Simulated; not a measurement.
Crystals of one structure type (Cu3Au type) and one family of elements, relaxed and computed with plane-wave PAW PBEsol.

| crystal | V (Å³/atom) | K_Hill (GPa) |
|---|---|---|
| SiNi3 | 10.36 | 240 |
| Ni3Ge | 10.95 | 219 |
| SnPt3 | 16.07 | ? |
| Pt3Pb | 16.83 | 204 |

Q: Fit a straight line to ln K against ln V and predict the withheld value.

A: Least squares on the 3 shown rows: ln K = -0.27 × ln V + (6.076), with a scatter of 3 %. For SnPt3 this gives 206. The run itself gave 230, outside the scatter. SnPt3 need not be a special case: the line runs through Ni and Pt compounds together, and within each metal K falls much more steeply with V than the line does. Three rows are too few to part the metal's effect from that of volume.

Standing as an ambient phase not checked: Ni3Ge, Cu3Au type; SnPt3, Cu3Au type; Pt3Pb, Cu3Au type. All cells were relaxed under the symmetry of their starts (and spin orders); stability against distortions was not tested throughout. Rows with no word on spin ran without spin polarisation. Scalar-relativistic: spin–orbit coupling is off unless named, which matters more the heavier the elements.

Potentials: the later of the program's two PAW sets.
